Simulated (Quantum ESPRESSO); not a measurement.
Field gradients of CaTiF$_{6}$ from PBE PAW (JTH datasets; density from pw.x of a modified build of Quantum ESPRESSO, gradients reconstructed from it by a script). The input of pw.x:

```
&CONTROL
  calculation = 'scf'
  prefix = 'x'
  pseudo_dir = './pseudo'
  outdir = './out'
  tprnfor = .true.
/
&SYSTEM
  ibrav = 0
  nat = 8
  ntyp = 3
  ecutwfc = 45
  ecutrho = 180
  occupations = 'fixed'
  nbnd = 36
/
&ELECTRONS
  conv_thr = 1e-11
/
ATOMIC_SPECIES
Ca 40.078 Ca.GGA_PBE-JTH.UPF
Ti 47.867 Ti.GGA_PBE-JTH.UPF
F 18.998 F.GGA_PBE-JTH.UPF
CELL_PARAMETERS angstrom
    2.912244934163     1.681385396685     4.781177000000
   -2.912244934163     1.681385396685     4.781177000000
    0.000000000000    -3.362770793370     4.781177000000
ATOMIC_POSITIONS crystal
Ca     0.500000000000     0.500000000000     0.500000000000
Ti     0.000000000000     0.000000000000     0.000000000000
F      0.772918000000     0.772918000000     0.227890000000
F      0.227082000000     0.227082000000     0.772110000000
F      0.227890000000     0.772918000000     0.772918000000
F      0.772110000000     0.227082000000     0.227082000000
F      0.772918000000     0.227890000000     0.772918000000
F      0.227082000000     0.772110000000     0.227082000000
K_POINTS automatic
5 5 5 0 0 0
```
The geometry is a computed Materials Project entry, not a measured one. It is CaTiF6 in R-3m; whether this form has been observed was not checked. Stability against distortions was not tested. Forces on the atoms reach 0.15 eV/Å at this level. The run has no spin polarisation.

Vzz is the sum of three terms, each taken along its main axis: the smooth valence density, the ions (nucleus and frozen core) with the augmentation charges of all other spheres, and the all-electron minus smooth density in the atom's own sphere. The split hangs on the datasets.  Cores are frozen. Against all-electron runs on small test molecules, this scheme's |Vzz| missed by −6 to +4 % (−29 % in KF) on F.

```csv
site,smooth valence density,ions and other spheres,own sphere,Vzz (a.u.)
"F (atoms 3, 4, 5, 6, 7, 8)",-0.509,0.639,[?],[?]
```

Q: Some entries are withheld; supply them.

A: 
- F (atoms 3, 4, 5, 6, 7, 8), own sphere: 0.514
- F (atoms 3, 4, 5, 6, 7, 8), Vzz (a.u.): 0.644
